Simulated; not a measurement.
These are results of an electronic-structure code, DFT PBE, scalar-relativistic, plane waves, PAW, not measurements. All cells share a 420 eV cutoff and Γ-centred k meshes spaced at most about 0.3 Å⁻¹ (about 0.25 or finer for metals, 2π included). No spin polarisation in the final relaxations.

Temperature and zero-point effects are left out. All come from trial cells, and lower structures may exist.

Task: Which of these relaxed structures of TaNiGe is the lowest in energy?
A.

```
Ta Ni Ge
1.0
     2.75814    0.00000    0.00000
     0.00000    4.67245    0.00000
     0.00000    0.00000    6.98774
Ta Ni Ge
2 2 2
Direct
  0.00000 0.00000 0.10057
  0.50000 0.50000 0.89943
  0.00000 0.00000 0.73275
  0.50000 0.50000 0.26725
  0.50000 0.00000 0.44014
  0.00000 0.50000 0.55986
```

B.

```
Ta Ni Ge
1.0
     1.42465   -6.31757    0.00000
     1.42465    6.31757    0.00000
     0.00000    0.00000    4.92432
Ta Ni Ge
2 2 2
Direct
  0.42839 0.57161 0.93612
  0.57161 0.42839 0.43612
  0.10702 0.89298 0.94894
  0.89298 0.10702 0.44894
  0.75248 0.24752 0.11495
  0.24752 0.75248 0.61495
```

Result: B. It has space group Cmc2_1 (No. 36); the next, A, with space group Pmmn (No. 59), lies 105 meV/atom higher. Counting Ge atoms around Ni and Ta (those within 1.25 times the shortest such distance or 1.15 times the sum of covalent radii), the lowest has Ta 3, Ni 3 and the next has Ta 2, Ni 4.

Spin–orbit coupling, which can matter for Ta, is left out. Trial moments died out on the coarse mesh in Cmc2_1 and Pmmn; another magnetic start might hold. Cells relaxed within their symmetry can be saddle points. The Cmc2_1 cell of TaNiGe came from shaking the Pmmn one. Some structure types and database cells were kept out of the candidates from the start, so a known form may be missing.

Wall-clock times with 6 atoms in the input, where recorded: PBE single point (3 runs), 4.2 to 19 s each; PBE cell relaxation (2 runs), 86 s to 2.3 min each. They ran on 4 threads of Intel Xeon Platinum 8259CL (Skylake/Cascade Lake). Launch command: `dft run input.yaml --threads 4 --pin off --max-ram 8192MiB --backend cpu --events-out ev --progress --plain --runs-dir out`. Each time covers all that its run computed. The hosts were shared with other jobs. The program was a development build.
